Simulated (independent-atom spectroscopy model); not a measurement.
**Data sheet for BaCuTeF from an independent-atom model**

Density 6.121 g/cm³ (from a DFT-relaxed cell); formula mass 348 g/mol; mass fractions Ba 39.5 %, Cu 18.3 %, Te 36.7 %, F 5.5 %.

**Electron mean free paths.** Computed with TPP-2M (inelastic) and free-atom Dirac partial waves (elastic, transport); the effective attenuation length for overlayers is L = λ(1 − 0.738 ω) with albedo ω = λ/(λ + λ_tr). The TPP-2M gap parameter is set to 0, which shortens the paths if the solid is an insulator. Both formulas are extrapolated above 2 keV.

TPP-2M valence count per formula unit: 26; free-electron plasmon energy 19.5 eV.

```
energy (eV)  inelastic λ (nm)  elastic (nm)  transport (nm)  albedo  attenuation length (nm)
        300             0.848         0.599            1.88   0.311                    0.653
        500              1.19         0.754            2.83   0.296                    0.928
        700              1.51         0.892            3.94   0.277                     1.20
       1200              2.26          1.18            7.29   0.237                     1.87
       1400              2.55          1.29            8.79   0.225                     2.12
       2560              4.11          1.81            19.4   0.175                     3.58
       8000              10.5          3.63             101   0.095                     9.80
       8580              11.2          3.80             112   0.091                     10.4
```

**Electron-excited X-ray lines.** Line intensities are computed for a thin foil, without absorption or detector efficiency. Only a fixed set of main lines is modelled (Kα, Kβ; from Sc Lℓ, Lη, Lα, Lβ1-4,6,15, Lγ1-3; from Gd Mα and Mβ, which are rough), and Siegbahn partners within 80 eV are merged at their weighted mean. Lines under 0.5 % are left out.

Conditions: 120 keV beam, spectrum up to 20 keV.

Peaks as energy (keV) (assignment, relative intensity): 0.677 (F Kα1,2, 58.7), 0.811 (Cu Lℓ, 6.2), 0.831 (Cu Lη, 1.5), 0.930 (Cu Lα1,2, 100.0), 0.949 (Cu Lβ1, 25.7), 1.023 (Cu Lβ3,4, 5.0), 3.335 (Te Lℓ, 3.3), 3.606 (Te Lη, 1.1), 3.768 (Te Lα1,2, 87.7), 3.954 (Ba Lℓ, 3.4), 4.029 (Te Lβ1, 39.4), 4.101 (Te Lβ3,4, 16.1), 4.173 (Te Lβ6, 0.70), 4.302 (Te Lβ2,15, 11.7), 4.331 (Ba Lη, 1.1), 4.465 (Ba Lα1,2, 87.2), 4.572 (Te Lγ1, 5.4), 4.827 (Ba Lβ1, 38.7), 4.829 (Te Lγ2,3, 3.4), 4.897 (Ba Lβ3,4, 15.2), 4.994 (Ba Lβ6, 0.76), 5.157 (Ba Lβ2,15, 13.8), 5.531 (Ba Lγ1, 6.3), 5.804 (Ba Lγ2,3, 3.5), 8.041 (Cu Kα1,2, 86.6), 8.905 (Cu Kβ1,3, 11.6).

**Photoelectron survey.** Peak areas are calculated for a homogeneous solid (computed cross sections, dipole angular factors, TPP-2M paths, tabulated binding energies of the elements, no chemical shifts). The TPP-2M gap parameter is set to 0, which shortens the paths if the solid is an insulator. Listed are full shells bound by more than 14 eV, with kinetic energy above 150 eV and area above 1 % of the strongest (a doublet is listed only if both partners pass the cuts on binding and kinetic energy, and then whole if its stronger partner passes 1 %); Auger lines and the 2s levels of N, O and F are left out, and shallow levels are bands in real solids.

Conditions: photon energy 1253.6 eV, 54.7° between source and analyser.

```tsv
binding energy (eV)	assignment	relative intensity
14.8	Ba 5p3/2	2.8
17.0	Ba 5p1/2	1.4
30.3	Ba 5s	1.4
40.4	Te 4d5/2	16.4
41.9	Te 4d3/2	11.4
75.1	Cu 3p3/2	12.1
77.3	Cu 3p1/2	6.3
89.9	Ba 4d5/2	25.3
92.6	Ba 4d3/2	17.5
103.3	Te 4p	20.2
122.5	Cu 3s	6.3
169.4	Te 4s	5.6
178.6	Ba 4p3/2	16.8
192.0	Ba 4p1/2	8.0
253.5	Ba 4s	6.5
573.0	Te 3d5/2	92.3
583.4	Te 3d3/2	62.8
685.4	F 1s	19.9
780.5	Ba 3d5/2	100.0
795.7	Ba 3d3/2	67.2
820.8	Te 3p3/2	32.2
870.8	Te 3p1/2	13.8
932.7	Cu 2p3/2	50.5
952.3	Cu 2p1/2	24.9
1006.0	Te 3s	7.5
1096.7	Cu 2s	9.6
```

**X-ray optical constants.** Computed refractive index n = 1 − δ + iβ (Henke tables, independent atoms, no near-edge structure). The attenuation length counts photoabsorption alone, and no critical angle is given where β exceeds 0.3 δ.

```
hν (eV)          δ          β  attenuation length (μm)  critical angle (°)
    101  1.670e-03  4.539e-02                   0.0215                   –
    107  2.240e-02  6.246e-02                   0.0148                   –
    203  1.132e-02  3.391e-03                    0.143                8.62
  676.8  1.035e-03  6.834e-04                    0.213                   –
 1253.6  5.458e-04  2.845e-04                    0.277                   –
 1486.7  4.223e-04  1.670e-04                    0.397                   –
 2293.2  1.892e-04  3.881e-05                     1.11                1.11
 6930.3  2.151e-05  3.181e-06                     4.47               0.376
  16300  4.018e-06  1.698e-07                     35.7               0.162
22162.9  2.158e-06  5.303e-08                     84.0               0.119
```

The total electron density is 1.55 per Å³.
